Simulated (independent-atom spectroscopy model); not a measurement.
Calculated: angle-resolved photoelectron peak ratio of a uniform film on a substrate, with effective attenuation lengths from TPP-2M inelastic mean free paths (nominal band gaps) corrected for elastic scattering by the single-scattering albedo, Dirac-Hartree-Slater cross sections, magic-angle geometry in the dipole approximation. Angles are from the surface normal. Film Ag (9.7 g/cm³) on Si (2.33 g/cm³), photon energy 1486.7 eV, peaks Ag 3d5/2 (film) and Si 2s (substrate).

Attenuation lengths: 1.31 nm for the film peak in the film, 1.52 nm for the substrate peak in the film and 2.75 nm in the substrate.

Q: The model is R = R∞·[1 − exp(−d/(L_f cos θ))]/exp(−d/(L_s cos θ)), with L_f and L_s the lengths of the film and substrate peaks in the film, and R∞ = 5.658 the ratio of the two bulk signals. How thick is the film?

```
emission angle (°)  film/substrate ratio
                 0                  3.28
                10                  3.34
                20                  3.53
                30                  3.90
                40                  4.55
                45                  5.03
                50                  5.70
                55                  6.64
```

A: d = 0.63 nm. At normal emission 1 − exp(−d/L_f) = 0.383 and exp(−d/L_s) = 0.660, which gives R ≈ 3.28.
